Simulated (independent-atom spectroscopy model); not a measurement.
Calculated for a thin film: kinematic factor at the mean atomic weight, Rutherford cross section in the laboratory frame with L'Ecuyer screening, area = atoms × cross section. Energy loss, isotope splitting and nuclear resonances are left out, resolution is ideal, and atoms about as light as the ion give no peak. Conditions: 1.5 MeV ⁴He ions, scattering angle 165°.

Q: Which composition gives this spectrum?

```
energy (keV)  relative intensity
        1208                17.4
        1365                78.2
        1382               100.0
```

In this model the signal per atom, relative to the largest, is 0.174 for the peak at 1208, 0.782 for the peak at 1365, 1.00 for the peak at 1382.

A. Er₂Ge₂Ir
B. ErGeIr
C. ErGe₂Ir
D. Er₄Ge₆Ir₇

A: B. Assignments: 1208 Ge, 1365 Er, 1382 Ir. Intensity over signal per atom gives Ge 17.4/0.174 ≈ 100, Er 78.2/0.782 ≈ 100, Ir 100.0/1.00 ≈ 100, in the ratio 1 : 1 : 1.
